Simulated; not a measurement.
### Question
GdNi5 in space group P6/mmm (No. 191; Gd on 1a, Ni on 3g, Ni on 2c) is relaxed with PBE (plane waves, PAW). What lattice parameters of the conventional cell result?

### Answer
a = 4.908 Å, c = 3.965 Å.

These are the values of the symmetrised cell.

The first step of the workflow began from a Materials Project structure, measured or hypothetical; the Crystallography Open Database files this formula in space group No. 191, but the cells were not matched. Whether it is the stable phase at ambient conditions was not checked. The cell was relaxed with PBE under the symmetry of its start; its stability against distortions is not shown here. The final state is ferrimagnetic (small Ni moments antiparallel to those of Gd), chosen from 4 collinear starts compared on coarse meshes (ties went to the first, and starts can fall back to one state), not a proven ground state. Caveat: open 4f shells can settle in a state that is not the lowest. No Hubbard U is applied. Axis ratios of metals converge slowly with the k-mesh, so a and c are less sure than the volume. Spin–orbit coupling is left out wherever it is not named.

Potentials: the later of the program's two PAW sets.
